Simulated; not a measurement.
The relaxed structure here is a generated cell of La: the first start was made by placing the elements on the sites of a structure type, and the end was not matched to a known phase here, so it may be hypothetical. Known forms of La include space group No. 194.

A relaxed structure of La. Space group Cmcm (No. 63), AFLOW prototype A_oC4_63_c (A20). All values below come from r2SCAN (plane waves to 500 eV, PAW, scalar-relativistic).

```cif
data_La2
_chemical_formula_sum 'La2'
_space_group_name_H-M_alt 'P 1'
_space_group_IT_number 1
_cell_length_a 3.67148
_cell_length_b 3.67148
_cell_length_c 6.15606
_cell_angle_alpha 90.000
_cell_angle_beta 90.000
_cell_angle_gamma 62.301
loop_
_space_group_symop_operation_xyz
  'x, y, z'
loop_
_atom_site_label
_atom_site_type_symbol
_atom_site_fract_x
_atom_site_fract_y
_atom_site_fract_z
_atom_site_occupancy
La1 La 0.68918 0.31082 0.75000 1
La2 La 0.31082 0.68918 0.25000 1
```

| Item | Value |
|---|---|
| Volume per atom | 36.74 Å³ |
| Band gap | zero (metallic) |
| Density of states at the Fermi level | about 1.7 states/eV/atom (0.05 eV Fermi–Dirac broadening, 14×14×8 k-mesh) |
| Shortest distances | La–La 3.40 Å |
| k-mesh | 14×14×8 |

No spin polarisation in the result.

The run could not lose the symmetry of its start: the end is stationary, and may be a saddle point rather than a minimum.

It was reached from a disturbed copy of a I4/mmm (No. 139) cell (AFLOW prototype A_tI2_139_a (A_a)), against which it lies -0.02 eV/atom.
